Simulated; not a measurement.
Property card for Cr2C

Cr₂C:
```yaml
crystal:
  lattice:
    - [2.81271, 0.00000, 0.00000]
    - [-1.40635, 2.43588, 0.00000]
    - [0.00000, 0.00000, 4.23014]
  atoms:
    - { symbol: Cr, position: [0.66667, 0.33333, 0.24736] }
    - { symbol: Cr, position: [0.33333, 0.66667, 0.75264] }
    - { symbol: C, position: [0.00000, 0.00000, 0.50000] }
```

Space group P-3m1 (No. 164); conventional cell a = b = 2.813 Å, c = 4.230 Å, α = β = 90.00°, γ = 120.00°.

Method: plane-wave PAW r²SCAN. Geometry: relaxed at this level of theory. Other levels are named where they apply.

### Cell and energy

* **Volume per atom**: 9.66 Å³
* **Density**: 6.65 g/cm³
* **Formation energy from the elements (no fitted shifts)**: 0.12 eV/atom

### Electronic structure

- Electronic character = metallic (no gap)
- Density of states at the Fermi level = 0.70 states/eV per atom (mean over ±0.08 eV)

### Mechanics

Bulk modulus (Birch–Murnaghan fit): 268 GPa
Pressure derivative B′: 4.8
Elastic constants (relaxed ions, GPa): C11 = 526, C12 = 119, C13 = 156, C14 = -12.1, C33 = 505, C44 = 122
Mechanical stability: stable (all eigenvalues of C positive)
Hill bulk and shear moduli: 269 and 160 GPa
Young's modulus: 401 GPa
Poisson's ratio: 0.25
Debye temperature from the elastic constants: 762 K

### Phonons

* **Highest zone-centre frequency**: 693 cm^-1
* **Zone-centre stability**: no imaginary mode at Γ

The first step of the workflow began from a Materials Project structure, measured or hypothetical; the Crystallography Open Database copy checked does not list it. Its standing as an ambient phase is unchecked. The r²SCAN relaxation kept the symmetry of its start. The run is not spin-polarised. As this level gives no gap, shear constants depend on the k-mesh and smearing (Fermi–Dirac, 0.1 eV here). As this level gives no gap, phonon frequencies hold no LO–TO term and depend on the k-mesh and smearing (Fermi–Dirac, 0.1 eV here). On the denser mesh and wider smearing of the elastic run this cell carries a stress of 0.6 GPa. The references for the formation energy are graphite and antiferromagnetic bcc Cr. r²SCAN gives this Cr site moments of about 2.8 μB, far above the measured ones, and no magnetic order was tried for Cr₂C, so the formation energy may be too high.

Potentials: the later of the program's two PAW sets.
